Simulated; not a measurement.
The cell whose phonons are given is a generated cell of Be: the first start was made by placing the elements on the sites of a structure type, and the end was not matched to a known phase here, so it may be hypothetical. Known forms of Be include space group No. 194.

Phonons of a relaxed structure of Be by density-functional perturbation theory (low response-accuracy setting, no LO–TO term) at Γ and zone-boundary points with q components 0 or ½ of the primitive reciprocal vectors. Method: PBEsol (plane waves to 420 eV, PAW, scalar-relativistic). Γ-centred k-mesh 26×26×26, Fermi–Dirac smearing 0.05 eV. The values are rounded to 5 cm⁻¹; in metals and narrow-gap cells they move by 10 % and more with mesh and smearing.

```yaml
crystal:
  lattice:
    - [-1.24618, 1.24618, 1.24618]
    - [1.24618, -1.24618, 1.24618]
    - [1.24618, 1.24618, -1.24618]
  atoms:
    - { symbol: Be, position: [0.00000, 0.00000, 0.00000] }
```

Space group Im-3m (No. 229), bcc (W type).

```tsv
q	wavenumbers (cm⁻¹; i marks imaginary)
Γ	0 (×3)
N (½, 0, 0)	100i, 605, 675
H (½, ½, ½)	665 (×3)
```

It is dynamically unstable: imaginary modes at N (½, 0, 0) (100i cm⁻¹).

Following the mode at N (½, 0, 0): The pattern moves Be by 1.00 (largest amplitude of each element, relative to the largest of all) and lowers the symmetry to Cmcm (No. 63) in a cell of 2 atoms. On relaxation it does not go back: it reaches P6₃/mmc (No. 194), hcp (Mg type), 0.10 eV/atom below the parent; volume +1.2 %.

Be is taken in the hexagonal space group P6₃/mmc (No. 194), the hcp (Mg type) structure, Pearson symbol hP2. Lattice parameters: a = b = 2.257 Å, c = 3.553 Å, α = β = 90.00°, γ = 120.00°. Be on 2c sees 12 Be at 2.203–2.257 Å (anticuboctahedral). (Neighbours: up to the widest gap in distance over summed covalent radii, below 1.35, at either atom.)

No spin polarisation in the result.
